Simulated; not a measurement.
P (black phosphorus, Cmce) at seven volumes, PBE+D3(BJ) in a plane-wave PAW code, shape and atoms relaxed at each. One row is withheld.

| V (Å³/atom) | P (GPa) |
|---|---|
| 16.037 | 2.89 |
| 16.566 | 1.74 |
| 17.095 | 0.88 |
| 17.623 | 0.00 |
| 18.152 | -0.72 |
| 18.681 | -1.34 |
| 19.209 | ? |

Fit the shown pressures and predict the withheld one.

P = (3/2)B₀(x^(7/2) − x^(5/2))[1 + (3/4)(B′ − 4)(x − 1)] with x = (V₀/V)^(2/3). Least squares on the six rows gives V₀ = 17.629 Å³/atom, B₀ = 25.7 GPa, B′ = 3.57. At V = 19.209, x = 0.9444 and P = -1.89 GPa. The run itself gave -1.80 GPa.

The PBE+D3(BJ) relaxation kept the symmetry of its start.

Potentials: the later of the program's two PAW sets.
